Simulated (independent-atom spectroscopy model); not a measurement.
# X-ray reflectivity of LiNbO₃ / SnO₂ / Bi₂Se₃ / GaAs

Simulated: specular X-ray reflectivity by Parratt recursion with Névot-Croce roughness and Henke factors; no beam divergence or background; θ is the grazing angle of incidence, not 2θ. Photon energy 17479.3 eV; layers from the top.

```
 layer  density (g/cm³)  thickness (nm)  roughness of its top (nm)
LiNbO₃             4.45            8.22                       0.39
  SnO₂                6            20.5                       0.67
Bi₂Se₃             5.82            5.84                       0.91
  GaAs             5.32       substrate                        0.2
```

| θ (°) | log₁₀ R |
| --- | --- |
| 0.06 | 0.00 |
| 0.07 | -0.01 |
| 0.08 | -0.01 |
| 0.09 | -0.01 |
| 0.1 | -0.01 |
| 0.11 | -0.01 |
| 0.12 | -0.02 |
| 0.13 | -0.02 |
| 0.14 | -0.04 |
| 0.15 | -0.17 |
| 0.16 | -0.88 |
| 0.17 | -2.22 |
| 0.18 | -1.62 |
| 0.19 | -2.12 |
| 0.2 | -2.54 |
| 0.21 | -1.88 |
| 0.22 | -1.73 |
| 0.23 | -1.84 |
| 0.24 | -2.07 |
| 0.25 | -2.17 |
| 0.26 | -2.09 |
| 0.27 | -2.03 |
| 0.28 | -2.07 |
| 0.29 | -2.21 |
| 0.3 | -2.39 |
| 0.31 | -2.53 |
| 0.32 | -2.61 |
| 0.33 | -2.67 |
| 0.34 | -2.75 |
| 0.35 | -2.87 |
| 0.36 | -3.03 |
| 0.37 | -3.21 |
| 0.38 | -3.40 |
| 0.39 | -3.48 |
| 0.4 | -3.43 |
| 0.41 | -3.35 |
| 0.42 | -3.35 |
| 0.43 | -3.43 |
| 0.44 | -3.53 |
| 0.45 | -3.52 |
| 0.46 | -3.40 |
| 0.47 | -3.31 |
| 0.48 | -3.30 |
| 0.49 | -3.37 |
| 0.5 | -3.50 |
| 0.51 | -3.60 |
| 0.52 | -3.59 |
| 0.53 | -3.55 |
| 0.54 | -3.55 |
| 0.55 | -3.64 |

The reflectivity stays below one half from 0.16° on. Away from its ends the grid shows 6 minima deeper than 0.02 in log₁₀ R, and log₁₀ R is -3.6 at 0.55°.
